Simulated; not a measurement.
Pd:
```
Pd
1.0
    0.00000     2.84196     2.84196
    2.84196     0.00000     2.84196
    2.84196     2.84196     0.00000
Pd
2
Direct
  0.00000   0.00000   0.00000
  0.25000   0.25000   0.25000
```

Relaxed with PBEsol. Special points in fractions of this cell's reciprocal vectors: Γ (0.000, 0.000, 0.000); X (0.500, 0.000, 0.500); U (0.625, 0.250, 0.625); K (0.375, 0.375, 0.750); L (0.500, 0.500, 0.500); W (0.500, 0.250, 0.750).

Problem. List the band energies nearest the Fermi level at these points for PBEsol (plane waves, PAW).

Solution. In eV from the Fermi level; about four levels below and three above (degenerate sets whole), none deeper than 8.9 eV; … stands for higher levels left out; points with the same levels are listed once.

| k | below | above |
|---|---|---|
| Γ | -1.43 -1.43 -1.43 -0.15 -0.15 | … |
| X | -1.95 -1.95 -0.15 -0.15 | 1.96 1.96 … |
| U | -2.19 -1.97 -1.86 -0.06 | 0.11 1.83 2.23 |
| L | -1.08 -1.08 -0.34 -0.34 -0.22 | 1.35 … |
| W | -2.41 -2.41 -1.99 -1.99 | 0.11 0.11 2.32 2.32 |

Space group Fd-3m (diamond). The start of the workflow was typed in or built on a structure type; neither database checked (COD, Materials Project) lists it. It is not the phase usual at ambient conditions (space group No. 225). The cell was relaxed with PBEsol under the symmetry of its start. At this level the phase is mechanically unstable. No spin polarisation was allowed. Spin–orbit coupling is left out wherever it is not named.

Potentials: the earlier of the program's two PAW sets. The files were generated under PBE; for other functionals the program regenerates the frozen cores, and for LDA and PBEsol the local potential too.
